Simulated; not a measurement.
MoP in space group P-6m2 (No. 187; Mo on 1a, P on 1f), a = b = 3.1912 Å, c = 3.1567 Å, α = β = 90.00°, γ = 120.00°.

Relaxed with LDA.

Question: Decompose the optical modes at the zone centre into irreducible representations, and say which are infrared and Raman allowed.

Answer: Point group -6m2: Γ_opt = A2'' + E'. Infrared: A2'', E'. Raman: E'.

Question: Assign frequencies (DFPT, the unnamed program at the LDA level (PAW)).

Answer: A2'' 413, E' 414 cm⁻¹.

The cell was relaxed with LDA under the symmetry of its start; of distortions, only those at the zone centre were tested. No spin polarisation was allowed. As this level gives no gap, phonon frequencies hold no LO–TO term and depend on the k-mesh and smearing (Fermi–Dirac, 0.1 eV here).

Potentials: the later of the program's two PAW sets.
